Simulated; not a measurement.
RbBr:
```xyz
2
Lattice="4.1967 0.0000 0.0000 0.0000 4.1967 0.0000 0.0000 0.0000 4.1967" Properties=species:S:1:pos:R:3 pbc="T T T"
Rb     0.0000     0.0000     0.0000
Br     2.0983     2.0983     2.0983
```

Relaxed with PBE. Special points in fractions of this cell's reciprocal vectors: Γ (0.000, 0.000, 0.000); X (0.000, 0.500, 0.000); M (0.500, 0.500, 0.000); R (0.500, 0.500, 0.500).

### Question
List the band energies nearest the valence-band maximum at these points for PBE (plane waves, PAW).

### Answer
In eV from the valence-band maximum; about four levels below and three above (degenerate sets whole), none deeper than 8.9 eV; points with the same levels are listed once.

| k | below | above |
|---|---|---|
| Γ | -0.15 -0.15 -0.15 | 3.92 5.63 5.63 |
| X | -1.59 -0.20 -0.20 | 6.87 6.87 7.37 |
| M | -0.99 -0.99 0.00 | 5.29 6.17 7.92 7.92 |
| R | -1.22 -1.22 -1.22 | 8.06 8.06 8.06 |

Space group Pm-3m (CsCl type). The workflow started from a Materials Project entry (that database holds measured and hypothetical structures alike); the Crystallography Open Database copy checked does not list it. COD files the formula under space group No. 225, so this cell is another polymorph or a model. Whether it is the stable phase at ambient conditions was not checked. Symmetry was held in the PBE relaxation; whether a distortion lowers the energy is not shown. Spin–orbit coupling is left out wherever it is not named.

Potentials: the later of the program's two PAW sets.
